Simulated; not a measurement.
ZnO:
```
CELL_PARAMETERS angstrom
      0.00000     2.13395     2.13395
      2.13395     0.00000     2.13395
      2.13395     2.13395     0.00000
ATOMIC_POSITIONS crystal
  Zn 0.50000 0.50000 0.50000
  O  0.00000 0.00000 0.00000
```

Relaxed with r²SCAN. 

### Question
HSE06 on this cell (PAW) gives a gap of 2.74 eV. What does r²SCAN give?

### Answer
1.56 eV.

Cost on shared cores: the r²SCAN run (SCF on a 11×11×11 mesh, then bands and DOS) about 18 core-seconds (a rough figure), the HSE06 run (SCF on 8×8×8, then a few points) roughly 110 core-seconds; the tasks are unlike.

Space group Fm-3m (rock salt). This is a known high-pressure phase of the composition, computed here at zero pressure and temperature. The cell was relaxed with r²SCAN under the symmetry of its start; whether a distortion lowers the energy is not shown.

Potentials: the earlier of the program's two PAW sets.

The program is a plane-wave DFT code.
